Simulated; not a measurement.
A starting guess for TeMo:

```yaml
crystal:
  lattice:
    - [3.05664, 0.00000, 0.00000]
    - [0.00000, 3.05664, 0.00000]
    - [0.00000, 0.00000, 4.23629]
  atoms:
    - { symbol: Mo, position: [0.00000, 0.00000, 0.00000] }
    - { symbol: Te, position: [0.50000, 0.50000, 0.50000] }
```

Problem. What pressure does PBEsol in a plane-wave PAW code find here?

Solution. -6.2 GPa.

Problem. Cell and atoms are relaxed under the start's symmetry. What changes?

Solution. The volume shrinks by 9.7 % and the energy changes by -650 meV/atom; the cell ends almost cubic, close to the CsCl type (Pm-3m), though a and c still differ slightly and the space group strictly stays P4/mmm. Structure at the end of this first relaxation, on a coarse k-mesh:
```yaml
crystal:
  lattice:
    - [3.29408, 0.00000, 0.00000]
    - [0.00000, 3.29408, 0.00000]
    - [0.00000, 0.00000, 3.29545]
  atoms:
    - { symbol: Mo, position: [0.00000, 0.00000, 0.00000] }
    - { symbol: Te, position: [0.50000, 0.50000, 0.50000] }
```

The start of the workflow was typed in or built on a structure type; neither database checked (COD, Materials Project) lists it. Its standing as an ambient phase is unchecked. Symmetry was held in the PBEsol relaxation; whether a distortion lowers the energy is not shown. No spin polarisation was allowed. Its formation energy is positive at this level, so the cell may be metastable or incomplete. Scalar-relativistic: spin–orbit coupling is off unless named, which matters more the heavier the elements.

Potentials: the later of the program's two PAW sets.
